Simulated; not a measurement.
According to DFT-PBEsol with PAW potentials, LaNbHO2 in the tetragonal phase (P4/mmm; La on 1d, Nb on 1a, O on 2f, H on 1b) relaxes to a = 4.094 Å, c = 3.655 Å. La has 12 nearest neighbours from 2.74 Å (cuboctahedral). Against the elements it lies at -1942 meV/atom, with no fitted shifts.

Electronic character: metallic (no gap). Gap from PBEsol with spin–orbit coupling: none (metallic). The magnetic state found is non-magnetic (starting moments vanished).

An equation-of-state fit gives a bulk modulus of 162 GPa. The highest mode at Γ lies at 1997 cm⁻¹.

The start of the workflow was typed in or built on a structure type; neither database checked (COD, Materials Project) lists it. Its standing as an ambient phase is unchecked. The cell was relaxed with PBEsol under the symmetry of its start. At this level the phase is dynamically unstable (imaginary phonons). The workflow began spin-polarised and lost its moments. As this level gives no gap, phonon frequencies hold no LO–TO term and depend on the k-mesh and smearing (Fermi–Dirac, 0.1 eV here). The references are the lowest solids computed at this level, not always the standard phases (solids in place of the gases). Scalar-relativistic: spin–orbit coupling is off unless named, which matters more the heavier the elements.

Potentials: the earlier of the program's two PAW sets. The files were generated under PBE; for other functionals the program regenerates the frozen cores, and for LDA and PBEsol the local potential too.
